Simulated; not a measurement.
Relaxed NbAs (NbAs type, space group I4_1md):

```
CELL_PARAMETERS angstrom
     -1.73679     1.73679     5.87436
      1.73679    -1.73679     5.87436
      1.73679     1.73679    -5.87436
ATOMIC_POSITIONS crystal
  Nb 0.99889 0.99889 0.00000
  Nb 0.74889 0.24889 0.50000
  As 0.41711 0.41711 0.00000
  As 0.16711 0.66711 0.50000
```

The atoms are displaced by Q × the pattern below (from a DFPT mode at Γ, largest move 1; Q in Å), at fixed cell. It is one choice among 2 degenerate patterns.

| atom | x | y | z |
|---|---|---|---|
| Nb1 | 0.000 | -0.841 | 0.000 |
| Nb2 | 0.000 | 0.972 | 0.000 |
| As3 | 0.000 | 0.837 | 0.000 |
| As4 | 0.000 | -1.000 | 0.000 |

Calculation: PBE (plane waves to 420 eV, PAW, scalar-relativistic). k mesh 19×19×19 (Γ-centred), Fermi-Dirac smearing 0.05 eV. With partly filled bands, energies and forces of such displacements shift with the k mesh and the smearing. At this level the bands of NbAs touch or barely overlap. NbAs is run without spin polarisation. NbAs was relaxed with its symmetry unable to fall. Relaxed NbAs has the space group of a phase filed in the COD or a table of measured cells, and wasn't matched to it further.

```csv
Q (Å),−dE/dQ from forces (eV/Å)
-0.100,6.233
-0.083,5.174
-0.067,4.124
-0.050,3.082
-0.033,2.049
-0.017,1.023
0.000,0.000
0.017,-1.023
0.033,-2.049
0.050,-3.082
0.067,-4.124
0.083,-5.174
0.100,-6.233
```

What harmonic wavenumber does the curvature at Q = 0 give?

244 cm⁻¹. E″ = 61.31 eV/Å², M = Σ mᵢ|uᵢ|² = 280.8 u, ν̃ = 521.5·√(|E″|/M).

(A displaced cell: forces are minus the slopes of the energy, force constants its curvatures, and phonons follow from these.)
